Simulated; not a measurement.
CdTe (zinc blende, F-43m) at seven volumes, plane-wave PAW PBE, scaled uniformly. One row is withheld.

| V (Å³/atom) | P (GPa) | gap on the k-mesh (eV) |
|---|---|---|
| 32.986 | 4.15 | 0.87 |
| 34.073 | 2.52 | 0.77 |
| 35.161 | 1.15 | 0.67 |
| 36.248 | 0.00 | 0.58 |
| 37.336 | -0.97 | 0.50 |
| 38.423 | ? | ? |
| 39.510 | -2.46 | 0.34 |

Problem. Fit the shown pressures and predict the withheld one.

Solution. P = (3/2)B₀(x^(7/2) − x^(5/2))[1 + (3/4)(B′ − 4)(x − 1)] with x = (V₀/V)^(2/3). Least squares on the six rows gives V₀ = 36.248 Å³/atom, B₀ = 35.1 GPa, B′ = 4.80. At V = 38.423, x = 0.9619 and P = -1.78 GPa. The run itself gave -1.78 GPa.

Problem. Do the same for the gap.

Solution. A parabola in y = ln(V/V₀) gives E_g = 0.58 + (-2.9)y + (1)y² eV; at y = 0.0583 that is 0.42 eV. The run gave 0.42 eV.

Symmetry was held in the PBE relaxation. Scalar-relativistic: spin–orbit coupling is off unless named, which matters more the heavier the elements.

Potentials: the earlier of the program's two PAW sets.
